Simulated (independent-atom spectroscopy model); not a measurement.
Model calculation of the angle-resolved photoelectron peak ratio of a uniform film on a substrate, with effective attenuation lengths from TPP-2M inelastic mean free paths (nominal band gaps) corrected for elastic scattering by the single-scattering albedo, Dirac-Hartree-Slater cross sections, magic-angle geometry in the dipole approximation. Angles are from the surface normal. Film Rh (11.19 g/cm³) on Si (2.33 g/cm³), photon energy 9251.7 eV, peaks Rh 2p3/2 (film) and Si 1s (substrate).

Attenuation lengths: 5.57 nm for the film peak in the film, 6.49 nm for the substrate peak in the film and 12.1 nm in the substrate.

Problem. The model is R = R∞·[1 − exp(−d/(L_f cos θ))]/exp(−d/(L_s cos θ)), with L_f and L_s the lengths of the film and substrate peaks in the film, and R∞ = 2.499 the ratio of the two bulk signals. How thick is the film?

```tsv
emission angle (°)	film/substrate ratio
0	0.165
10	0.168
20	0.176
30	0.192
40	0.217
45	0.236
50	0.261
55	0.293
```

Solution. d = 0.36 nm. At normal emission 1 − exp(−d/L_f) = 0.0626 and exp(−d/L_s) = 0.946, which gives R ≈ 0.165.
